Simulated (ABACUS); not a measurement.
Worked example: self-consistent single point of TiO2 (P4_2/mnm, 6 atoms in the cell; from Materials Project mp-2657, changed as shown) in ABACUS.

Level of theory: LDA (PW92), numerical atomic orbitals DZP (confined pseudo-atomic orbitals with Gaussian additions; energy shift 0.01 Ry), PseudoDojo 0.4 standard norm-conserving LDA (tails mended) pseudopotentials run with ABACUS 3.10.1.

The change in words: lattice scaled by 0.98. Reference geometry (P4_2/mnm):
```yaml
crystal:
  lattice:
    - [4.59984, 0.00000, 0.00000]
    - [0.00000, 4.59984, 0.00000]
    - [0.00000, 0.00000, 2.95921]
  atoms:
    - { symbol: Ti, position: [0.50000, 0.50000, 0.00000] }
    - { symbol: Ti, position: [0.00000, 0.00000, 0.50000] }
    - { symbol: O, position: [0.69568, 0.69568, 0.50000] }
    - { symbol: O, position: [0.30432, 0.30432, 0.50000] }
    - { symbol: O, position: [0.80432, 0.19568, 0.00000] }
    - { symbol: O, position: [0.19568, 0.80432, 0.00000] }
```

Reference input (self-consistent single point, DFT, LDA (PW92), numerical atomic orbitals DZP (confined pseudo-atomic orbitals with Gaussian additions; energy shift 0.01 Ry), PseudoDojo 0.4 standard norm-conserving LDA (tails mended) pseudopotentials): basis = DZP numerical atomic orbitals, energy shift 0.01 Ry; KPT = Gamma 4 4 6 0 0 0; basis_type = lcao; dft_functional = PWLDA; ecutwfc = 100 Ry; smearing_method = fd; smearing_sigma = 0.000734986 Ry; potentials = PseudoDojo 0.4 standard norm-conserving LDA (tails mended); symmetry = 1; ks_solver = scalapack_gvx; scf_nmax = 100; scf_thr = 1.0e-06. This run's input differs from it in these lines:

```diff
@@ -34,5 +34,5 @@
 LATTICE_VECTORS
-   4.5998400000    0.0000000000    0.0000000000
-   0.0000000000    4.5998400000    0.0000000000
-   0.0000000000    0.0000000000    2.9592100000
+   4.5078430000    0.0000000000    0.0000000000
+   0.0000000000    4.5078430000    0.0000000000
+   0.0000000000    0.0000000000    2.9000260000
```

Output, abridged:

```
 SELF-CONSISTENT
 -------------------------------------------

                  longest orb rcut (Bohr) = 8
   longest nonlocal projector rcut (Bohr) = 1.7
                     search radius (Bohr) = 19.4

                          real space grid = [ 60, 60, 36 ]
                                 init_chg = atomic

 LCAO ALGORITHM --------------- ION=   1  ELEC=   1--------------------------------

 Density error is 0.16151794661
 E_KohnSham     -368.8571896234      -5018.5595271453
 E_Fermi        0.7789548177         10.5982240057

 LCAO ALGORITHM --------------- ION=   1  ELEC=   2--------------------------------

   [... lines left out ...]

   [... 8 blocks of this kind left out ...]

 LCAO ALGORITHM --------------- ION=   1  ELEC=  11--------------------------------

 Density error is 1.25543974919e-06
 E_KohnSham     -370.0912115582      -5035.3492569144
 E_Fermi        0.8041209882         10.9406273206

 LCAO ALGORITHM --------------- ION=   1  ELEC=  12--------------------------------

 Density error is 5.67606724718e-08
 E_KohnSham     -370.0912115582      -5035.3492569150
 E_KS(sigma->0) -370.0912115582      -5035.3492569150
 E_entropy(-TS) 0.0000000000         0.0000000000
 E_Fermi        0.8041197472         10.9406104364
 charge density convergence is achieved
 final etot is -5035.3492569 eV
 EFERMI = 10.940610436 eV

 STATE ENERGY(eV) AND OCCUPATIONS    NSPIN == 1
   [... 31 lines left out ...]

 TOTAL-FORCE (eV/Angstrom)
                       Ti1         0.0000000000         0.0000000000         0.0000000000
                       Ti2         0.0000000000         0.0000000000         0.0000000000
                        O1         0.0942566319         0.0942566319         0.0000000000
                        O2        -0.0942566319        -0.0942566319         0.0000000000
                        O3        -0.0942566319         0.0942566319         0.0000000000
                        O4         0.0942566319        -0.0942566319         0.0000000000

 TOTAL-STRESS (KBAR)
        53.9217859004         0.0000000000         0.0000000000
         0.0000000000        53.9217859004         0.0000000000
         0.0000000000         0.0000000000        75.4960651707
 TOTAL-PRESSURE: 61.113212 KBAR

 --------------------------------------------
 !FINAL_ETOT_IS -5035.3492569149775591 eV
 --------------------------------------------
```

The run converged in 12 iterations. Against the reference run the free energy drops by 7.9 meV/atom, the pressure goes from -9.50 to 6.11 GPa, the largest force goes from 0.165 to 0.133 eV/Å and the gap on the mesh goes from 1.691 to 1.830 eV.

The atom-centred basis is finite, which shifts total energies, pressures, gaps and forces against plane waves. The structure comes from a collection of computed structures, made at another level of theory; the collection holds predicted forms beside known ones.

Cost on one core: around 27 core-seconds (rough).

The atomic orbitals were generated for these runs; they are not ABACUS's published sets and were checked against plane waves on a few crystals only.

“Tails mended”: in these copies of the files the far tail of each local potential was reset to the Coulomb form.
